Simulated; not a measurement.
An unnamed-code run. Input:

Unnamed-code input:
```yaml
crystal:
  lattice:
    - [0.0, 5.1650520216, 7.0483970508]
    - [3.0177462413, 0.0, 7.0483970508]
    - [3.0177462413, 5.1650520216, 0.0]
  atoms:
    - { symbol: Cs, position: [0.3415247392, 0.3415247392, 0.6584752608] }
    - { symbol: Cs, position: [0.6584752608, 0.6584752608, 0.3415247392] }
    - { symbol: Ni, position: [0.0, 0.0, 0.5] }
    - { symbol: Ni, position: [0.5, 0.5, 0.0] }
    - { symbol: Ni, position: [0.0, 0.0, 0.0] }
    - { symbol: Se, position: [0.9382708926, 0.2732788618, 0.7267211382] }
    - { symbol: Se, position: [0.0617291074, 0.7267211382, 0.2732788618] }
    - { symbol: Se, position: [0.2732788618, 0.9382708926, 0.0617291074] }
    - { symbol: Se, position: [0.7267211382, 0.0617291074, 0.9382708926] }
kpoints:
  mp_grid: { grid: [6, 6, 6] }
  band_path:
    path:
      - [[0.0, 0.0, 0.0], [0.5, 0.0, 0.5], [1.0, 0.5, 0.5], [0.5, 0.5, 0.0], [0.0, 0.0, 0.0], [0.0, 0.3811680168, 0.3811680168]]  # Γ-Y-T-Z-Γ-Σ_0
      - [[1.0, 0.6188319832, 0.6188319832], [1.0, 0.5, 0.5]]  # U_0-T
      - [[0.5, 0.0, 0.5], [0.5, 0.2104866785, 0.7104866785]]  # Y-C_0
      - [[0.5, 0.7895133215, 0.2895133215], [0.5, 0.5, 0.0]]  # A_0-Z
      - [[0.0, 0.0, 0.0], [0.5, 0.5, 0.5]]  # Γ-L
      - [VBM, CBM]
    npoints: 12
basis: { xc_grid: 2 }
hamiltonian:
  xc: lda
  pseudopotentials: { kind: paw }
scf:
  n_extra_bands: 18
  convergence: { dr2_threshold: 0.0000000001 }
  occupations: { method: fixed }
checkpoint: { write: static.run }
output:
  forces: true
  stress: true
  eigenvalues: true
  cutoff_correction: 700 eV
  dos:
    e_range: [-15.0, 12.0]
    de: 0.05
    nscf_kmesh: { grid: [9, 9, 9] }
    projected: { site_lists: { cell: [Cs, Ni, Se] } }
```

Output (shortened):

```
Pseudopotentials: kind: paw
Pseudopotential: Cs, paw, valence charge 9
Pseudopotential: Ni, paw, valence charge 18
Pseudopotential: Se, paw, valence charge 16
Functional definition: SPW92
Crystal: 9 atoms, lattice volume = 219.724 Å³
Basis set: ecut = 420 eV, 4293 PW (Γ), exchange–correlation on 120×108×80 points (8 copies of the dense FFT grid, shifted against one another)
Bands: 86, of which v1, the nominal top of the filled ones, is band 68 counted from 1 (67 counted from 0)
Symmetry: 8 space group operations
Space group: Fmmm (ITA 69), of the structure as read, at distance tolerance 6.0e-5 Å
k-points: 46 of 216
PAW frozen core: Cs, regenerated for the run's functional, and the local potential with it
PAW frozen core: Ni, regenerated for the run's functional, and the local potential with it
PAW frozen core: Se, regenerated for the run's functional, and the local potential with it
Initial wavefunctions: pseudopotential atomic-orbital guess
Eigensolver: davidson
Functional: x = slater, c = lda
SCF iter   1: F=—  HF=-49869.057205 eV  |F-HF|=—  |Δ(HF+E_count)|=         —  Δρ=1.38e-2  dr2=1.86e-1  ethr=1.77e-3  ⟨swp⟩=4.8  Hψ=12357  notcnv=0  defer=705
all-band conjugate gradients solve this SCF's bands
preconditioner: auto → Resta (q_TF=auto, 2.519 Å⁻¹)
SCF iter   2: F=—  HF=-49869.083064 eV  |F-HF|=—  |Δ(HF+E_count)|=   2.59e-2  Δρ=1.73e-2  dr2=5.34e-1  ethr=1.37e-4  ⟨swp⟩=3.0  Hψ=7912  notcnv=0  defer=736
SCF iter   3: F=—  HF=-49869.022153 eV  |F-HF|=—  |Δ(HF+E_count)|=   6.09e-2  Δρ=4.79e-3  dr2=2.25e-2  ethr=1.37e-4  ⟨swp⟩=3.0  Hψ=6599  notcnv=0  defer=729
SCF iter   4: F=—  HF=-49869.018868 eV  |F-HF|=—  |Δ(HF+E_count)|=   3.29e-3  Δρ=2.19e-3  dr2=7.66e-3  ethr=1.65e-5  ⟨swp⟩=2.3  Hψ=5479  notcnv=0  defer=735
SCF iter   5: F=—  HF=-49869.018495 eV  |F-HF|=—  |Δ(HF+E_count)|=   3.73e-4  Δρ=1.46e-3  dr2=3.60e-3  ethr=5.63e-6  ⟨swp⟩=2.1  Hψ=6472  notcnv=0  defer=735
SCF iter   6: F=—  HF=-49869.018240 eV  |F-HF|=—  |Δ(HF+E_count)|=   2.55e-4  Δρ=6.18e-4  dr2=6.62e-4  ethr=2.65e-6  ⟨swp⟩=2.0  Hψ=3599  notcnv=0  defer=685
SCF iter   7: F=—  HF=-49869.018195 eV  |F-HF|=—  |Δ(HF+E_count)|=   4.49e-5  Δρ=1.39e-4  dr2=3.92e-5  ethr=4.87e-7  ⟨swp⟩=2.0  Hψ=3684  notcnv=0  defer=572
SCF iter   8: F=—  HF=-49869.018197 eV  |F-HF|=—  |Δ(HF+E_count)|=   2.58e-6  Δρ=2.64e-5  dr2=1.75e-6  ethr=2.88e-8  ⟨swp⟩=2.0  Hψ=4194  notcnv=0  defer=572
SCF iter  14: F=-49869.018303 eV  HF=-49869.018303 eV  |F-HF|=0.00e0  |Δ(HF+E_count)|=  1.46e-11  Δρ=4.96e-8  dr2=4.38e-12  ethr=1.00e-12  ⟨swp⟩=12.3  Hψ=22725  notcnv=0
SCF 1 converged in 14 iterations: F = -49869.018303 eV  dr2 = 4.38e-12
NSCF: frozen V_eff on 46 k-points
NSCF: frozen V_eff on 46 k-points
NSCF: frozen V_eff on 46 k-points
NSCF: frozen V_eff on 46 k-points
NSCF: frozen V_eff on 46 k-points
NSCF: frozen V_eff on 7 k-points
NSCF: frozen V_eff on 5 k-points
NSCF: frozen V_eff on 30 k-points
NSCF: frozen V_eff on 5 k-points
NSCF: frozen V_eff on 5 k-points
NSCF: frozen V_eff on 6 k-points
NSCF: frozen V_eff on 16 k-points
NSCF: frozen V_eff on 3 k-points
NSCF: frozen V_eff on 16 k-points
NSCF: frozen V_eff on 126 k-points
NSCF: frozen V_eff on 125 k-points
SCF converged after 14 iterations
Free energy (F): -49869.018303 eV
Harris-Foulkes:  -49869.018303 eV  (|F-HF|=0.00e0)
Internal energy: -49869.018303 eV  (E = F + TS)
E sigma→0 (E₀):  -49869.018303 eV
Estimated correction to a cutoff of 700 eV: -0.016545 eV
Fermi energy:    8.977373 eV
--- Per-component energies (eV) ---
  E_band       = -2865.310118
  E_kinetic    = 1628.289796
  E_local      = -32484.308061  (includes V_loc(G=0)·N_el)
  E_nonlocal   = -359.751692
  E_hartree    = 15063.340800
  E_xc         = -1018.532381
  E_vxc        = -982.047118  (∫ρ·V_xc dr)
  E_paw        = -21817.014412  (= ΣΔE_a)
  E_vpaw       = -794.173303  (= ΣTr[D̂ρ^β])
  E_aug_tail   = -0.001049  (compensation charges beyond the density's cutoff)
  E_ewald      = -10891.754226
  E_core_change = 10.712923  (= ΣΔE_core)
  E_smearing   =  0.000000  (= −TS)
  E_closure    =  0.000000  (closes the sum)
  Σ components = -49869.018303   (vs F -49869.018303, Δ=0.00e0)
  [band-id]    e_kinetic+e_local+e_nonlocal+2·e_hartree+e_vxc+e_vpaw+e_augmentation_tail = -2865.309827   (vs E_band -2865.310118, Δ=2.91e-4)
--- Forces (eV/Å), atoms counted from 1 ---
  atom   1  Cs     0.00000000     0.00000000    -0.00032212
  atom   2  Cs     0.00000000     0.00000000     0.00032212
  atom   3  Ni     0.00000000     0.00000000     0.00000000
  atom   4  Ni     0.00000000     0.00000000     0.00000000
  atom   5  Ni     0.00000000     0.00000000     0.00000000
  atom   6  Se     0.00000000     0.00193078     0.00020999
  atom   7  Se     0.00000000    -0.00193078    -0.00020999
  atom   8  Se     0.00000000    -0.00193078     0.00020999
  atom   9  Se     0.00000000     0.00193078    -0.00020999
  max |Σ_I F_I| component: 4.34e-18 eV/Å
--- Stress (GPa, compression-positive) ---
        0.004068       0.000000       0.000000
        0.000000      -0.002963       0.000000
        0.000000       0.000000      -0.005485
  P = ⅓ Tr σ = -0.0015 GPa (-0.015 kbar)
  The stress holds the Pulay correction. Without it, at fixed plane waves, as pw.x and ABINIT print it: P = -0.0338 GPa
  The stress includes an estimate of the error left by incomplete SCF convergence (largest component  0.0000 GPa; it does not cover the PAW one-centre terms).
--- Band table (eV; the first three rows and the last of 46) ---
  k-point 0: bands = ["-93.1277", "-93.1268", "-93.1088", "-54.3436", "-54.3423", "-54.3203", "-54.2342", "-54.2206", "-54.1955", "-53.3578", "-53.3565", "-53.3498", "-39.0239", "-39.0223", "-39.0219", "-39.0218", "-39.0213", "-39.0204", "-39.0199", "-39.0195", "-39.0168", "-39.0156", "-39.0137", "-39.0131", "-39.0131", "-39.0128", "-39.0126", "-39.0123", "-39.0121", "-39.0116", "-39.0085", "-39.0076", "-12.9288", "-12.7959", "-5.6623", "-4.3865", "-4.2371", "-3.6828", "-0.1486", "-0.1449", "0.1147", "0.3062", "0.4047", "0.6543", "3.0424", "3.3871", "3.4012", "5.0783", "5.1156", "5.1227", "5.1243", "5.1918", "5.6668", "6.5254", "6.6075", "6.8571", "6.8595", "7.2643", "7.3757", "7.3957", "7.4080", "7.6379", "7.7939", "7.8195", "7.8199", "8.3978", "8.5995", "8.6094", "10.2704", "10.3704", "10.8695", "11.5163", "12.1042", "12.5792", "12.6970", "13.1630", "13.4209", "14.0751", "14.1643", "14.6415", "14.9657", "15.7195", "15.7502", "15.7581", "16.6251", "16.7192"]
  k-point 1: bands = ["-93.1276", "-93.1269", "-93.1088", "-54.3435", "-54.3423", "-54.3204", "-54.2332", "-54.2213", "-54.1957", "-53.3575", "-53.3564", "-53.3501", "-39.0238", "-39.0223", "-39.0222", "-39.0216", "-39.0214", "-39.0203", "-39.0199", "-39.0195", "-39.0168", "-39.0157", "-39.0137", "-39.0131", "-39.0130", "-39.0128", "-39.0126", "-39.0123", "-39.0120", "-39.0116", "-39.0084", "-39.0077", "-12.9186", "-12.8034", "-5.6150", "-4.4826", "-4.2273", "-3.7216", "-0.1846", "-0.0955", "0.1057", "0.2925", "0.4613", "0.6204", "3.1408", "3.4766", "3.6618", "4.9132", "5.0105", "5.0382", "5.1458", "5.2101", "5.9760", "6.1111", "6.3963", "6.9735", "6.9988", "7.2620", "7.3406", "7.4256", "7.4547", "7.7949", "7.8253", "7.8414", "7.8519", "8.4438", "8.5999", "8.6091", "9.9974", "10.2220", "10.6019", "11.8416", "12.1017", "12.1430", "12.9791", "13.4453", "13.6004", "14.1571", "14.4333", "14.7893", "15.0569", "15.1387", "15.7505", "15.7967", "15.9908", "16.6227"]
  k-point 2: bands = ["-93.1275", "-93.1270", "-93.1088", "-54.3432", "-54.3426", "-54.3204", "-54.2306", "-54.2236", "-54.1961", "-53.3571", "-53.3562", "-53.3508", "-39.0235", "-39.0227", "-39.0221", "-39.0216", "-39.0214", "-39.0202", "-39.0200", "-39.0196", "-39.0166", "-39.0160", "-39.0137", "-39.0131", "-39.0129", "-39.0127", "-39.0127", "-39.0124", "-39.0119", "-39.0116", "-39.0083", "-39.0077", "-12.8921", "-12.8247", "-5.4816", "-4.7182", "-4.1925", "-3.8143", "-0.1825", "-0.0500", "0.1075", "0.2934", "0.5121", "0.6106", "3.4165", "3.6644", "4.1320", "4.4866", "4.7688", "5.0479", "5.1786", "5.2995", "5.4955", "6.1079", "6.3584", "7.0925", "7.2024", "7.2608", "7.4698", "7.5218", "7.5517", "7.8075", "7.8423", "7.8736", "8.0273", "8.5272", "8.6193", "8.6457", "9.6939", "10.0170", "10.2003", "11.5524", "12.1761", "12.8456", "12.9209", "13.3845", "13.5825", "14.0050", "14.2659", "14.4931", "15.0486", "15.2780", "15.3431", "15.6969", "16.1593", "16.3506"]
  k-point 45: bands = ["-93.1277", "-93.1268", "-93.1088", "-54.3436", "-54.3423", "-54.3203", "-54.2342", "-54.2206", "-54.1955", "-53.3578", "-53.3565", "-53.3498", "-39.0239", "-39.0223", "-39.0219", "-39.0218", "-39.0213", "-39.0204", "-39.0199", "-39.0195", "-39.0168", "-39.0156", "-39.0137", "-39.0131", "-39.0131", "-39.0128", "-39.0126", "-39.0123", "-39.0121", "-39.0116", "-39.0085", "-39.0076", "-12.9127", "-12.8124", "-5.6731", "-4.4017", "-4.2352", "-3.6609", "-0.1795", "0.1308", "0.1573", "0.2597", "0.3713", "0.4492", "3.1485", "3.3312", "3.4167", "4.9635", "5.1075", "5.1379", "5.1624", "5.2611", "5.7781", "6.5162", "6.5526", "6.8451", "6.8620", "6.9935", "7.2435", "7.3818", "7.3994", "7.5195", "7.7936", "7.8195", "7.8203", "8.3969", "8.5440", "8.6195", "10.3139", "10.3973", "11.0897", "11.6519", "12.1533", "12.5571", "12.8603", "13.3202", "13.4260", "14.1381", "14.3890", "14.5412", "15.2727", "15.8432", "16.1898", "16.3199", "16.6451", "16.7167"]
  band table: 86 of 86 bands, residual norms ≤ 1.0e-3 eV
```

Cost: about 9 core-minutes (a rough figure) on shared cores.

The first step of the workflow began from a Materials Project structure, measured or hypothetical; the Crystallography Open Database copy checked does not list it. Its standing as an ambient phase is unchecked. Symmetry was held in the LDA relaxation; of distortions, only those at the zone centre were tested. No spin polarisation was allowed. Spin–orbit coupling is left out wherever it is not named.

Potentials: the later of the program's two PAW sets.

The unnamed code is a plane-wave DFT program.
